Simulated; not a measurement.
## NiPtC4N4 and its competing phases

Level of theory: DFT PBE, scalar-relativistic, plane waves, PAW. Settings: cutoff 420 eV, Γ-centred meshes spaced at most about 0.3 Å⁻¹, and about 0.25 Å⁻¹ or finer for metals (2π included), Gaussian smearing. Spin is collinear in cells that carry moments; the others ran without spin or lost their moments.

Energies over the elements count from the elements' standard structures at the same level (N₂ as a molecule), with no fitted energy shifts.

These are static total energies at zero pressure. No dispersion correction is applied, so the spacing and binding between layers, chains or molecules are poorly described (NiPtC4N4 P4/mmm). These runs have no spin–orbit coupling, which can matter for Pt. The reference form of C is held partly by dispersion forces, which this level lacks. The magnetic state reached may not be the lowest.

The competitors are the elements and 10 reference phases of this chemical system (from databases or known types, among them C2N3, C3N4, CN, Ni3C, Ni3N, Ni3Pt, Ni3PtC, NiCN2), relaxed at the same level; other known phases may be missing.

The candidate was reached from: stacked square cyanide-bridged sheets.

```cif
data_structure
_symmetry_space_group_name_H-M 'P 1'
_symmetry_Int_Tables_number 1
_cell_length_a 7.0208
_cell_length_b 7.0208
_cell_length_c 4.0051
_cell_angle_alpha 90.000
_cell_angle_beta 90.000
_cell_angle_gamma 90.000
_cell_volume 197.42
loop_
_atom_site_label
_atom_site_type_symbol
_atom_site_fract_x
_atom_site_fract_y
_atom_site_fract_z
_atom_site_occupancy
Ni1 Ni 0.50000 0.50000 0.00000 1
Pt1 Pt 0.00000 0.00000 0.00000 1
C1 C 0.19925 0.80075 0.00000 1
C2 C 0.80075 0.19925 0.00000 1
C3 C 0.19925 0.19925 0.00000 1
C4 C 0.80075 0.80075 0.00000 1
N1 N 0.31648 0.68352 0.00000 1
N2 N 0.68352 0.31648 0.00000 1
N3 N 0.31648 0.31648 0.00000 1
N4 N 0.68352 0.68352 0.00000 1
```

Task: Is it stable, and against what?

Result: Not stable. Its formation energy is 0.254 eV/atom. The lowest competing mixture at this composition is this:

```tsv
phase	space group	source	share of atoms	ΔE_f (eV/atom)
C	-	element	0.4000	-0.0002
N₂ gas	-	element	0.4000	0.000
NiPt	P4/mmm (No. 123)	Materials Project	0.2000	-0.093
```

The lowest database cell of C (-0.0002) lies slightly below the reference, hence the non-zero entry.

The mixture lies at -0.019 eV/atom, and the candidate lies 0.27 eV/atom above it. The candidate matches no cell in the subsets of the Crystallography Open Database and the Materials Project at hand. Such a cell could exist only far from equilibrium.
